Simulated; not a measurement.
CaF2 in space group Pnma (No. 62; Ca on 4c, F on 4c, F on 4c), PBEsol in a plane-wave PAW code. The conduction-band minimum lies at Γ, with 1 equivalent valley. Second derivatives d²E/dk² of the lowest band at one valley (eV·Å²), along Cartesian directions:

| direction | d²E/dk² |
|---|---|
| [100] | 14.83 |
| [010] | 14.37 |
| [001] | 13.52 |
| [110] | 14.60 |
| [101] | 14.17 |
| [011] | 13.94 |

Find the principal effective masses, the density-of-states mass and the conductivity mass.

Off-diagonal terms follow from H_xy = H[110] − (H_xx + H_yy)/2, and m*/mₑ = 7.620 eV·Å² over each eigenvalue: 0.51, 0.53, 0.56. One valley's DOS mass (m₁m₂m₃)^(1/3) = 0.54, conductivity mass 3/(Σ 1/mᵢ) = 0.54 mₑ.

What effective density of states Nc follows at 300 K for parabolic valleys?

Nc = 2.509e19 × 1 × (0.54)^(3/2) ≈ 1.0e19 cm⁻³.

The first step of the workflow began from a Materials Project structure, measured or hypothetical; the Crystallography Open Database copy checked does not list it. It is not the phase usual at ambient conditions (space group No. 225). The PBEsol relaxation kept the symmetry of its start; whether a distortion lowers the energy is not shown.

Potentials: the later of the program's two PAW sets.

Edges and masses are those of Kohn–Sham bands, whose gap is no quasiparticle gap.
